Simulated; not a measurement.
Ge₃N₄ in space group P6_3/m (No. 176; Ge on 6h, N on 6h, N on 2c) under volume change, PBEsol (plane waves, PAW), shape and atoms relaxed at each volume.

```csv
V (Å³/atom),E − E(relaxed) (meV/atom),P (GPa),gap on the k-mesh (eV)
11.271,68.1,21.10,3.04
11.642,28.7,13.03,2.73
12.014,6.8,6.04,2.41
12.385,0.0,0.00,2.09
12.757,6.2,-5.19,1.77
13.128,23.5,-9.64,1.45
13.500,50.4,-13.44,1.14
```

### Question
What does a third-order Birch–Murnaghan fit give for V₀, B₀ and B′?

### Answer
V₀ = 12.39 Å³/atom, B₀ = 186 GPa, B′ = 4.0.

### Question
How does the gap respond to pressure near equilibrium?

### Answer
dE_g/d ln V ≈ -10.6 eV, so dE_g/dP = −(dE_g/d ln V)/B₀ ≈ 57 meV/GPa (for the gap sampled on this mesh).

The cell was relaxed with PBEsol under the symmetry of its start. Scalar-relativistic: spin–orbit coupling is off unless named, which matters more the heavier the elements.

Potentials: the later of the program's two PAW sets.
